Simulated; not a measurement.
Clean, relaxed (110) surface of ZnS, space group F-43m (No. 216) (top face towards +c; atoms held fixed, by place in the list: 1, 2, 3, 4, 5, 6, 7, 8):

```xyz
16
Lattice="7.6017 0.0000 0.0000 0.0000 5.3752 0.0000 0.0000 0.0000 22.7013" Properties=species:S:1:pos:R:3 pbc="T T T"
Zn    1.9004    2.6876    8.5000
Zn    5.7013    2.6876    8.5000
S     3.8008    1.3438    8.5000
S     0.0000    1.3438    8.5000
Zn    3.8008    0.0000   10.4004
Zn    0.0000    0.0000   10.4004
S     5.7013    4.0314   10.4004
S     1.9004    4.0314   10.4004
Zn    5.7013    2.7004   12.3849
Zn    1.9004    2.7004   12.3849
S     0.0000    1.3557   12.3138
S     3.8008    1.3557   12.3138
Zn    0.0000   -0.3551   13.8094
Zn    3.8008   -0.3551   13.8094
S     1.9004    3.9295   14.3568
S     5.7013    3.9295   14.3568
```

Computed with DFT PBE+D3(BJ), scalar-relativistic, plane waves, PAW. Plane waves to 420 eV, a k mesh through Γ of 4×5×1 on the computed 16-atom cell and Gaussian smearing (0.05 eV); no spin polarisation. A dipole correction removes the field between periodic images along c.

E_ads counts from the clean slab and the free adsorbate (spin-polarised where it has unpaired electrons); negative means bound. With the adsorbate the cell is lengthened along c to keep the vacuum.

(1) SiCl$_{2}$ is put at the hollow (Zn-Zn-S) at (0.75, 0.20) site, one adsorbate per 40.9 Å². What structure does it relax to?

Each end is the local minimum or symmetric point that its start leads to. The slab is only 5.7 Å thick, so the energies aren't converged with thickness.

Results:

(1) E_ads = -1.83 eV. Contacts: Si–S 2.28 Å, Cl–Zn 2.51 Å, Si–Zn 2.54 Å. Bonds within the adsorbate: Si–Cl 2.19 Å, Si–Cl 2.07 Å.

```xyz
19
Lattice="7.6017 0.0000 0.0000 0.0000 5.3752 0.0000 0.0000 0.0000 25.9818" Properties=species:S:1:pos:R:3 pbc="T T T"
Zn    1.9004    2.6876    8.5000
Zn    5.7013    2.6876    8.5000
S     3.8008    1.3438    8.5000
S     0.0000    1.3438    8.5000
Zn    3.8008    0.0000   10.4004
Zn    0.0000    0.0000   10.4004
S     5.7013    4.0314   10.4004
S     1.9004    4.0314   10.4004
Zn    5.7021    2.5837   12.2126
Zn    1.8692    2.7957   12.4505
S     0.0341    1.3421   12.2700
S     3.7659    1.3109   12.3716
Zn   -0.0624    0.1709   14.2936
Zn    3.6997   -0.2174   14.1428
S     1.7510    4.0581   14.4240
S     5.7528    3.8416   14.2165
Si    6.3073    2.0377   15.4909
Cl    4.3010    1.3282   16.0220
Cl    6.9136    2.8905   17.2816
```

Wall times, where recorded: PBE+D3(BJ) cell relaxation (2 atoms), 3.5 s on 4 threads; PBE+D3(BJ) relaxation (4 runs, 3 to 19 atoms), 57 s to 20 min each on 1 to 8 threads. They ran on Arm Neoverse V1 or Intel Xeon Platinum 8259CL (Skylake/Cascade Lake), where recorded. Launch command of the longest: `dft run input.yaml --threads 8 --pin off --max-ram 22528MiB --backend cpu --events-out ev --progress --plain --runs-dir out`. Each time covers all that its run computed. Some hosts were shared with other jobs. The program was a development build.
